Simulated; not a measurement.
Al2O3 in space group R-3 (No. 148; Al on 3a, Al on 3b, Al on 6c, O on 18f) at seven volumes, DFT-PBEsol with PAW potentials, shape and atoms relaxed at each. One row is withheld.

| V (Å³/atom) | P (GPa) | gap on the k-mesh (eV) |
|---|---|---|
| 8.183 | 22.26 | 6.73 |
| 8.453 | 13.66 | 6.44 |
| 8.723 | 6.30 | 6.14 |
| 8.993 | 0.00 | 5.83 |
| 9.263 | -5.39 | 5.53 |
| 9.532 | -9.99 | 5.23 |
| 9.802 | ? | ? |

**Question.** Fit the shown pressures and predict the withheld one.

**Answer.** Third-order Birch–Murnaghan: P = (3/2)B₀(x^(7/2) − x^(5/2))[1 + (3/4)(B′ − 4)(x − 1)] with x = (V₀/V)^(2/3). Least squares on the six rows gives V₀ = 8.993 Å³/atom, B₀ = 193.8 GPa, B′ = 4.15. At V = 9.802, x = 0.9442 and P = -13.97 GPa. The run itself gave -13.91 GPa.

**Question.** Do the same for the gap.

**Answer.** A parabola in y = ln(V/V₀) gives E_g = 5.84 + (-10.1)y + (-6)y² eV; at y = 0.0861 that is 4.92 eV. The run gave 4.95 eV.

The workflow started from a Materials Project entry (that database holds measured and hypothetical structures alike); the Crystallography Open Database copy checked does not list it. It is not the phase usual at ambient conditions (space group No. 167). The PBEsol relaxation kept the symmetry of its start; its stability against distortions is not shown here.

Potentials: the earlier of the program's two PAW sets. The files were generated under PBE; for other functionals the program regenerates the frozen cores, and for LDA and PBEsol the local potential too.
